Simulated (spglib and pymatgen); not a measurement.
**Se structure problem**

A powder of Se is trigonal.

Simulated powder pattern, Ag Kα, λ = 0.560885 Å (kinematic, ideal powder, no thermal factors, no anomalous dispersion; the 18 strongest lines at most, above 1 %, up to 2θ = 30°):

```
2θ (°)  I/Imax (%)
------  ----------
7.41            64
9.85            22
10.95          100
11.38           16
15.08           34
15.82           13
15.92           33
17.86           24
18.67           25
19.53           17
20.60           13
22.36          7.3
23.09           14
24.08           11
24.15          9.6
26.77          6.6
28.88           11
29.69          7.4
```

### Question
Index the lines and give the lattice centring and cell parameters.

### Answer
Centring R, a = b = 11.311 Å, c = 4.840 Å, α = β = 90.00°, γ = 120.00°. Lines: 7.41° (1 0 -1 1), 9.85° (3 0 -3 0), 10.95° (2 1 -3 1)+(3 -1 -2 1), 11.38° (2 2 -4 0), 15.08° (1 4 -5 0)+(4 1 -5 0), 15.82° (3 2 -5 1)+(5 -2 -3 1), 15.92° (3 -2 -1 2)+(1 2 -3 2), 17.86° (3 1 -4 2)+(4 -1 -3 2), 18.67° (6 -4 -2 1)+(2 4 -6 1), 19.53° (6 -1 -5 1)+(5 1 -6 1), 20.60° (2 5 -7 0)+(5 2 -7 0), 22.36° (0 3 -3 3)+(3 0 -3 3), 23.09° (4 -2 -2 3)+(2 2 -4 3), 24.08° (8 -5 -3 1)+(3 5 -8 1), 24.15° (7 -4 -3 2)+(3 4 -7 2), 26.77° (5 3 -8 2)+(0 7 -7 2), 28.88° (5 2 -7 3)+(7 -5 -2 3), 29.69° (4 6 -10 1)+(10 -6 -4 1). The structure behind the pattern has space group R-3, hexagonal axes (No. 148); the lines alone need not fix it.

Coordinates from mp-147 of the Materials Project (computed, not measured). Worked out with spglib and pymatgen to 0.01 Å.
